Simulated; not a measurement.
Given:

BeF$_{2}$:
```cif
data_Be3F6
_chemical_formula_sum 'Be3 F6'
_space_group_name_H-M_alt 'P3121'
_space_group_IT_number 152
_space_group_name_Hall 'P 31 2"'
_cell_length_a 4.67917
_cell_length_b 4.67917
_cell_length_c 5.13661
_cell_angle_alpha 90.000
_cell_angle_beta 90.000
_cell_angle_gamma 120.000
loop_
_atom_site_label
_atom_site_type_symbol
_atom_site_symmetry_multiplicity
_atom_site_Wyckoff_symbol
_atom_site_fract_x
_atom_site_fract_y
_atom_site_fract_z
_atom_site_occupancy
Be1 Be 3 a 0.53697 0.53697 0.00000 1
F1 F 6 c 0.41260 0.27889 0.22289 1
```

This is the r²SCAN-relaxed structure.

Problem. All from plane-wave PAW r²SCAN, unless another level is named. Give the Bader charges.

Solution. Be +1.79, F -0.90 e.

Space group P3_121. The workflow started from an entry of the Crystallography Open Database (COD), which files this formula under 4 space groups. Whether it is the stable phase at ambient conditions was not checked. The cell was relaxed with r²SCAN under the symmetry of its start; whether a distortion lowers the energy is not shown.

Potentials: the later of the program's two PAW sets.
